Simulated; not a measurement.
Si2Mo:
Space group I4/mmm (No. 139); a = 3.174 Å, b = 3.174 Å, c = 7.778 Å, α = 90.00°, β = 90.00°, γ = 90.00°

```tsv
atom	site	symmetry	x	y	z
Si	4e	4mm	0.0000	0.0000	0.3352
Mo	2a	4/mmm	0.0000	0.0000	0.0000
```
(The calculation used a cell of 3 atoms; values per cell refer to that cell.)

Relaxed with LDA.

Which orbitals make up the states near the Fermi level in LDA (plane waves, PAW)?

Within 0.5 eV of the Fermi level: Mo 4d 70 %, Si 3p 22 %. Projections are on Löwdin-orthogonalised atomic valence shells; empty p or d shells of many metals are not among them.

Tabulate the density of states.

States/eV per cell of 3 atoms, in 0.25 eV bins, energy from the Fermi level.

```
E (eV)  total  Mo 4d  Si 3p  Si 3s
------  -----  -----  -----  -----
-7.85    0.68   0.18   0.23   0.25
-7.60    0.61   0.17   0.21   0.21
-7.35    0.55   0.16   0.20   0.18
-7.10    0.49   0.15   0.18   0.14
-6.85    0.53   0.16   0.24   0.11
-6.60    0.52   0.14   0.26   0.08
-6.35    0.83   0.22   0.49   0.07
-6.10    1.34   0.34   0.87   0.06
-5.85    1.22   0.29   0.82   0.05
-5.60    1.10   0.27   0.73   0.05
-5.35    1.15   0.31   0.71   0.07
-5.10    1.08   0.31   0.59   0.13
-4.85    0.61   0.19   0.28   0.11
-4.60    0.72   0.24   0.32   0.12
-4.35    0.96   0.35   0.41   0.14
-4.10    1.23   0.52   0.47   0.16
-3.85    1.67   0.78   0.58   0.19
-3.60    1.56   0.77   0.53   0.15
-3.35    1.49   0.78   0.49   0.13
-3.10    1.92   1.07   0.61   0.15
-2.85    2.47   1.42   0.80   0.15
-2.60    3.83   2.36   1.21   0.13
-2.35    4.59   2.58   1.67   0.17
-2.10    3.77   2.00   1.48   0.14
-1.85    2.29   1.05   1.05   0.09
-1.60    1.56   0.80   0.64   0.06
-1.35    1.25   0.73   0.42   0.04
-1.10    0.96   0.70   0.20   0.03
-0.85    0.96   0.77   0.14   0.02
-0.60    1.02   0.90   0.09   0.01
-0.35    0.42   0.35   0.06   0.00
-0.10    0.23   0.15   0.07   0.00
0.15     0.26   0.17   0.08   0.00
0.40     0.48   0.27   0.12   0.07
0.65     0.69   0.37   0.19   0.11
0.90     0.82   0.44   0.23   0.11
1.15     0.92   0.49   0.27   0.11
1.40     1.17   0.63   0.33   0.14
1.65     1.66   0.90   0.43   0.22
1.90     2.14   1.25   0.50   0.26
2.15     2.53   1.58   0.52   0.28
2.40     2.44   1.24   0.59   0.46
2.65     1.74   0.72   0.53   0.37
2.90     1.38   0.50   0.48   0.23
3.15     1.50   0.46   0.51   0.19
3.40     1.89   0.58   0.53   0.24
3.65     2.12   0.69   0.62   0.27
3.90     1.82   0.54   0.61   0.20
4.15     1.91   0.54   0.63   0.21
4.40     2.19   0.56   0.76   0.27
4.65     2.05   0.42   0.80   0.26
```

Symmetry was held in the LDA relaxation. The run is not spin-polarised. Spin–orbit coupling is left out wherever it is not named.

Potentials: the earlier of the program's two PAW sets. The files were generated under PBE; for other functionals the program regenerates the frozen cores, and for LDA and PBEsol the local potential too.
